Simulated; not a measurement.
Simulated powder pattern, Cu Kα, λ = 1.54184 Å (kinematic, ideal powder, no thermal factors, no anomalous dispersion; the 30 strongest lines at most, above 1 %, up to 2θ = 90°):

| 2θ (°) | d (Å) | I/Imax (%) |
|---|---|---|
| 23.86 | 3.730 | 28 |
| 32.80 | 2.730 | 26 |
| 40.97 | 2.203 | 100 |
| 47.07 | 1.931 | 34 |
| 48.83 | 1.865 | 15 |
| 53.44 | 1.714 | 14 |
| 60.08 | 1.540 | 10 |
| 68.77 | 1.365 | 11 |
| 70.17 | 1.341 | 20 |
| 73.94 | 1.282 | 5.8 |
| 76.64 | 1.243 | 1.3 |
| 78.31 | 1.221 | 5.1 |
| 83.27 | 1.160 | 26 |
| 85.90 | 1.131 | 12 |
| 88.83 | 1.102 | 11 |

The pattern belongs to a structure relaxed with the unnamed program at the r²SCAN level (PAW).

Which of these materials gives this?
(A) Li2S, anti-fluorite
(B) FePt, L1₀ or tetragonal B2
(C) FeO, rock salt

B, FePt, L1₀ or tetragonal B2

Give the lattice parameters.

a = 2.730 Å, c = 3.730 Å.

Space group P4/mmm (L1₀ or tetragonal B2). The r²SCAN relaxation kept the symmetry of its start. Magnetic state: ferromagnetic, chosen from 5 collinear starts compared on coarse meshes (ties went to the first, and starts can fall back to one state), not a proven ground state. Textbook magnetic order: ferromagnetic. Other orbital occupations within this spin state were not tried. Axis ratios of metals converge slowly with the k-mesh, so a and c are less sure than the volume. Spin–orbit coupling is left out wherever it is not named.

Potentials: the later of the program's two PAW sets.
